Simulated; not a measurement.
## BaCaLaSbO6 — Sb-121 nuclear quadrupole resonance

Cell: a Materials Project structure (computed, not necessarily an observed phase), atoms as given.

Space group P-1 (No. 2); a = 6.0093, b = 6.0741, c = 8.5851 Å, α = 90.45°, β = 90.69°, γ = 90.16°.

| site | Wyckoff | site symmetry | x | y | z |
| --- | --- | --- | --- | --- | --- |
| Ba | 2i | 1 | 0.5050 | 0.5315 | 0.2508 |
| Ca | 2i | 1 | 0.9906 | 0.0399 | 0.2555 |
| La5 | 1c | -1 | 0.0000 | 0.5000 | 0.0000 |
| La6 | 1f | -1 | 0.5000 | 0.0000 | 0.5000 |
| Sb7 | 1d | -1 | 0.5000 | 0.0000 | 0.0000 |
| Sb8 | 1g | -1 | 0.0000 | 0.5000 | 0.5000 |
| O9 | 2i | 1 | 0.2317 | 0.1856 | 0.9342 |
| O10 | 2i | 1 | 0.2722 | 0.6908 | 0.5259 |
| O13 | 2i | 1 | 0.3097 | 0.7317 | 0.9589 |
| O14 | 2i | 1 | 0.1765 | 0.2217 | 0.5564 |
| O17 | 2i | 1 | 0.3868 | 0.9998 | 0.2261 |
| O18 | 2i | 1 | 0.0630 | 0.4367 | 0.2719 |

One atom of each set is listed.

Method: Kohn–Sham DFT, PBE, plane waves and PAW, scalar-relativistic, 420 eV cutoff, Γ-centred 4×4×3 k-points, Fermi–Dirac smearing 0.02 eV.

Sb-121: I = 5/2, Q = -543.0 mb (year-2017 value). Static lattice, zero field.

Question: Predict the zero-field Sb-121 lines of each site.

Answer: For I = 5/2 and η = 0 the lines are 3|C_Q|/20 and twice that; η pulls their ratio below 2. At large η the states mix, and weaker lines appear at sums of the main ones; lines under 5 % of the strongest are left out.

```json
{"site": "Sb7", "atoms": "1", "V_zz (10²¹ V/m²)": "-3.23", "C_Q (MHz)": "42.5", "η": "0.85", "line frequencies (MHz)": "10.2, 11.5, 21.7"}
{"site": "Sb8", "atoms": "1", "V_zz (10²¹ V/m²)": "-3.18", "C_Q (MHz)": "41.8", "η": "0.44", "line frequencies (MHz)": "7.49, 12.1"}
```

Question: And for ¹²³Sb (I = 7/2, Q = -692.0 mb) on Sb7?

Answer: C_Q scales with Q to 54.1 MHz, with lines at 7.09, 9.21, 10.7 MHz.

Without spin–orbit coupling (the program notes it for Sb) the gradients can shift by some per cent, and by up to a factor of two, as the program warns. With these PAW files V_zz is typically within 2 to 3 % of all-electron values, but misses above 10 % occur on Sb.

The run behind this (20 atoms in its input) took 89 s of wall time on 2 threads of Intel Xeon at 2.5 GHz (Skylake/Cascade Lake), with a peak memory of 1.2 GiB. Command: `dft run input.yaml --threads 2 --pin off --max-ram 5120MiB --backend cpu --events-out ev --progress --plain --runs-dir out`. The host was shared with other jobs. The program was a development build.
